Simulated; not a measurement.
P2Ru:
```cif
data_P4Ru2
_chemical_formula_sum 'P4 Ru2'
_space_group_name_H-M_alt 'P 1'
_space_group_IT_number 1
_cell_length_a 5.07660
_cell_length_b 5.83899
_cell_length_c 2.85020
_cell_angle_alpha 90.000
_cell_angle_beta 90.000
_cell_angle_gamma 90.000
loop_
_space_group_symop_operation_xyz
  'x, y, z'
loop_
_atom_site_label
_atom_site_type_symbol
_atom_site_fract_x
_atom_site_fract_y
_atom_site_fract_z
_atom_site_occupancy
P1 P 0.33727 0.87187 0.50000 1
P2 P 0.66273 0.12813 0.50000 1
P3 P 0.83727 0.62813 0.00000 1
P4 P 0.16273 0.37187 0.00000 1
Ru1 Ru 0.50000 0.50000 0.50000 1
Ru2 Ru 0.00000 0.00000 0.00000 1
```

Relaxed with LDA.

Task: Decompose the optical modes at the zone centre into irreducible representations, and say which are infrared and Raman allowed.

Result: Point group mmm: Γ_opt = 2Ag + 2Au + 2B1g + B1u + B2g + 3B2u + B3g + 3B3u. Infrared: B1u, B2u, B3u. Raman: Ag, B1g, B2g, B3g.

Task: Assign frequencies (DFPT, the unnamed program at the LDA level (PAW); without the LO–TO term).

Result: Au 194, B2u 212, B3u 228, Au 234, B2g 263, B3g 274, B1u 278, B2u 285, B3u 296, B3u 377, B2u 387, Ag 428, Ag 446, B1g 482, B1g 516 cm⁻¹.

Subscripts of B labels follow the axes of the standard setting.

Space group Pnnm. The first step of the workflow began from a Materials Project structure, measured or hypothetical; the Crystallography Open Database files this formula in space group No. 58, but the cells were not matched. Its standing as an ambient phase is unchecked. The cell was relaxed with LDA under the symmetry of its start; whether a distortion lowers the energy is not shown. The run is not spin-polarised.

Potentials: the later of the program's two PAW sets.
